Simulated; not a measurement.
Q: SrZrO3 (cubic perovskite, Pm-3m) is relaxed with plane-wave PAW PBE. What lattice parameters of the conventional cell result?

A: a = 4.383 Å.

Q: Is it a metal or does it have a gap at this level?

A: No gap at this level.

The workflow started from an entry of the Crystallography Open Database (COD), which files this formula under 3 space groups. Whether it is the stable phase at ambient conditions was not checked. Symmetry was held in the PBE relaxation; whether a distortion lowers the energy is not shown. No spin polarisation was allowed. The volume lies over 15 % above that of the usual cell of this phase: another minimum, or an error of the functional. Scalar-relativistic: spin–orbit coupling is off unless named, which matters more the heavier the elements.

Potentials: the later of the program's two PAW sets.
